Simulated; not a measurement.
## From formation energies to a reaction energy: B5Ru

All numbers below come from DFT PBE, scalar-relativistic, plane waves, PAW. All cells share a 420 eV cutoff and Γ-centred k meshes spaced at most about 0.3 Å⁻¹ (about 0.25 or finer for metals, 2π included). No spin polarisation.

Formation energies are uncorrected and refer to the elements' standard structures at the same level.

All energies are static (0 K, no zero-point motion).

A trial structure of B5Ru (reached from: random cell; relaxed: space group P4/mmm (No. 123), a = 2.861 Å, c = 5.654 Å) has a formation energy of 0.223 eV/atom. It holds B–B nets (shortest 1.84 Å). At its composition the lowest mixture among the elements and 4 reference phases computed alike (others may be missing) consists of these:

```
      phase             source  ΔE_f (eV/atom)
  B (solid)            element           0.000
B2Ru (Pmmn)  Materials Project          -0.288
```

**Question.** Write the balanced decomposition and find its energy per atom, per formula unit and per mole of formula units.

**Answer.** Balancing B and Ru gives B5Ru → 3 B + B2Ru. The left side holds 6 atoms, and the products take 3/6 (B) and 3/6 (B2Ru) of them. The mixture therefore lies at 3/6 × (0.000) + 3/6 × (-0.288) = -0.144 eV/atom. The reaction energy is -0.144 − (0.223) = -0.367 eV/atom. Times 6 atoms that is -2.202 eV per B5Ru, and times 96.485 it is -212 kJ per mole of B5Ru. Decomposition is downhill, so the trial structure is unstable against this mixture.
